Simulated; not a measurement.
# Data sheet: HfTc (DFT)

HfTc (CsCl type, Pm-3m), a = b = c = 3.250 Å, α = β = γ = 90.00°.

Space group Pm-3m (No. 221), CsCl type; conventional cell a = b = c = 3.250 Å, α = β = γ = 90.00°.

Method: r²SCAN (plane waves, PAW). Geometry: relaxed at this level of theory. Other levels are named where they apply.

Cell and energy:

```json
{
 "volume_per_atom": "17.17 Å³",
 "density": "13.37 g/cm³",
 "Formation energy from the elements (no fitted shifts)": "-0.50 eV/atom"
}
```

Electronic structure:

```json
{
 "electronic_character": "metallic (no gap)",
 "Density of states at the Fermi level": "0.79 states/eV per atom (mean over ±0.08 eV)"
}
```

The workflow started from a Materials Project entry (that database holds measured and hypothetical structures alike); the Crystallography Open Database files this formula in space group No. 221, but the cells were not matched. Its standing as an ambient phase is unchecked. Symmetry was held in the r²SCAN relaxation; its stability against distortions is not shown here. The run is not spin-polarised. The references are the lowest solids computed at this level, not always the standard phases. Scalar-relativistic: spin–orbit coupling is off unless named, which matters more the heavier the elements.

Potentials: the later of the program's two PAW sets.
